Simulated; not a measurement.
Ag$_{2}$Pt:
```xyz
3
Lattice="4.6984 0.0000 0.0000 -2.3492 4.0689 0.0000 0.0000 0.0000 26.0000" Properties=species:S:1:pos:R:3 pbc="T T F"
Ag     0.0000     2.7126    13.0000
Ag     2.3492     1.3563    13.0000
Pt     0.0000     0.0000    13.0000
```
Free-standing layer in the xy plane with vacuum along z and no interaction between images.

Relaxed with PBE. Special points in fractions of this cell's reciprocal vectors: Γ (0.000, 0.000, 0.000); M (0.500, 0.000, 0.000); K (0.333, 0.333, 0.000).

Question: List the band energies nearest the Fermi level at these points for PBE with spin–orbit coupling (plane waves, PAW).

Answer: In eV from the Fermi level; about four levels below and three above (degenerate sets whole), none deeper than 8.9 eV; points with the same levels are listed once.

| k | below | above |
|---|---|---|
| Γ | -0.19 -0.19 -0.03 -0.03 | 1.71 1.71 5.42 5.42 |
| M | -0.77 -0.77 -0.17 -0.17 | 0.01 0.01 0.17 0.17 |
| K | -0.41 -0.41 -0.10 -0.10 | 0.04 0.04 0.27 0.27 |

Space group P6/mmm. The layer was typed in or built on a layer type; whether it exists free-standing was not checked. It is flat by the symmetry kept. The cell was relaxed with PBE under the symmetry of its start; whether a distortion lowers the energy is not shown. The run is not spin-polarised.

Potentials: the later of the program's two PAW sets.
